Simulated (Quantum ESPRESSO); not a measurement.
Field gradients of Li2GeF6 from a PBE PAW density (pw.x of a modified build of Quantum ESPRESSO, JTH datasets) with the all-electron reconstruction of Petrilli and co-workers, 22.5 Ha, k-mesh 5×5×3 through Γ:

```
Li2F6Ge
1.0
    4.53792     0.00000     0.00000
    0.00000     4.53792     0.00000
    0.00000     0.00000     8.72329
Li Ge F
4 2 12
Cartesian
  0.00000   0.00000   2.94777
  0.00000   0.00000   5.77552
  2.26896   2.26896   7.30942
  2.26896   2.26896   1.41387
  0.00000   0.00000   0.00000
  2.26896   2.26896   4.36165
  0.98763   3.55029   4.36165
  3.55029   0.98763   4.36165
  3.25659   3.25659   0.00000
  1.28133   1.28133   0.00000
  3.13902   3.13902   5.68750
  1.39890   1.39890   3.03579
  3.66786   0.87006   1.32585
  0.87006   3.66786   7.39744
  1.39890   1.39890   5.68750
  3.13902   3.13902   3.03579
  0.87006   3.66786   1.32585
  3.66786   0.87006   7.39744
```
The geometry is a computed Materials Project entry, not a measured one. It is Li2GeF6 in P4₂/mnm; whether this form has been observed was not checked. Stability against distortions was not tested. Forces on the atoms reach 0.22 eV/Å at this level.

Vzz is the sum of three terms, each taken along its main axis: the smooth valence density, the ions (nucleus and frozen core) with the augmentation charges of all other spheres, and the all-electron minus smooth density in the atom's own sphere. The split hangs on the datasets.  Cores are frozen. Against all-electron runs on small test molecules, this scheme's |Vzz| missed by −6 to +4 % (−29 % in KF) on F. Ge had no test against all-electron runs.

```json
[
 {"site": "Ge (atoms 5, 6)", "smooth valence density": "-0.057", "ions and other spheres": "0.052", "own sphere": "?", "Vzz (a.u.)": "?"},
 {"site": "F1 (atoms 7, 8, 9, 10)", "smooth valence density": "-0.097", "ions and other spheres": "0.363", "own sphere": "?", "Vzz (a.u.)": "?"},
 {"site": "F2 (atoms 11, 12, 13, 14, 15, 16, …)", "smooth valence density": "-0.068", "ions and other spheres": "0.323", "own sphere": "?", "Vzz (a.u.)": "?"}
]
```

**Question.** Complete the blanks.

**Answer.** 
- Ge (atoms 5, 6), own sphere: -0.138
- Ge (atoms 5, 6), Vzz (a.u.): -0.143
- F1 (atoms 7, 8, 9, 10), own sphere: 1.246
- F1 (atoms 7, 8, 9, 10), Vzz (a.u.): 1.512
- F2 (atoms 11, 12, 13, 14, 15, 16, …), own sphere: 1.195
- F2 (atoms 11, 12, 13, 14, 15, 16, …), Vzz (a.u.): 1.449
